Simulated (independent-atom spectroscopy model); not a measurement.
**Photoelectron survey of Mg₅Rh₂**

Material: Mg₅Rh₂, density 4.309 g/cm³ (from a DFT-relaxed cell). Peak areas are calculated for a homogeneous solid (computed cross sections, dipole angular factors, TPP-2M paths, tabulated binding energies of the elements, no chemical shifts). The TPP-2M gap parameter is set to 0, which shortens the paths if the solid is an insulator. At this photon energy non-dipole terms are ignored and TPP-2M is extrapolated. Listed are full shells bound by more than 14 eV, with kinetic energy above 150 eV and area above 1 % of the strongest (a doublet is listed only if both partners pass the cuts on binding and kinetic energy, and then whole if its stronger partner passes 1 %); Auger lines and the 2s levels of N, O and F are left out, and shallow levels are bands in real solids.

Conditions: photon energy 5414.7 eV, 54.7° between source and analyser.

| binding energy (eV) | assignment | relative intensity |
| --- | --- | --- |
| 47.3 | Rh 4p3/2 | 4.2 |
| 50.5 | Rh 4p1/2 | 2.3 |
| 81.4 | Rh 4s | 3.4 |
| 88.6 | Mg 2s | 3.6 |
| 307.2 | Rh 3d5/2 | 7.5 |
| 311.9 | Rh 3d3/2 | 5.3 |
| 496.5 | Rh 3p3/2 | 25.2 |
| 521.3 | Rh 3p1/2 | 13.9 |
| 628.1 | Rh 3s | 16.7 |
| 1303.0 | Mg 1s | 49.9 |
| 3004.0 | Rh 2p3/2 | 100.0 |
| 3146.0 | Rh 2p1/2 | 52.9 |
| 3412.0 | Rh 2s | 40.9 |

Problem. How do the shares of the listed intensity compare with the atomic fractions?

Solution. Rh: 83.6 % of the intensity, 28.6 % of the atoms; Mg: 16.4 % of the intensity, 71.4 % of the atoms. Subshell cross sections and mean free paths differ from peak to peak.
